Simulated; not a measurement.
A starting guess for Sn:

```
CELL_PARAMETERS angstrom
     -2.91590     2.91590     1.59095
      2.91590    -2.91590     1.59095
      2.91590     2.91590    -1.59095
ATOMIC_POSITIONS crystal
  Sn 0.75000 0.25000 0.50000
  Sn 0.00000 0.00000 0.00000
```

Problem. What pressure does plane-wave PAW LDA find here?

Solution. -1.9 GPa.

Problem. Cell and atoms are relaxed under the start's symmetry. What changes?

Solution. The volume shrinks by 3.4 % and the energy changes by -6 meV/atom; space group I4_1/amd. Structure at the end of this first relaxation, on a 12×12×12 k-mesh:
```
CELL_PARAMETERS angstrom
     -2.88867     2.88867     1.56676
      2.88867    -2.88867     1.56676
      2.88867     2.88867    -1.56676
ATOMIC_POSITIONS crystal
  Sn 0.75000 0.25000 0.50000
  Sn 0.00000 0.00000 0.00000
```

The LDA relaxation kept the symmetry of its start. Spin–orbit coupling is left out wherever it is not named.

Potentials: the earlier of the program's two PAW sets. The files were generated under PBE; for other functionals the program regenerates the frozen cores, and for LDA and PBEsol the local potential too.
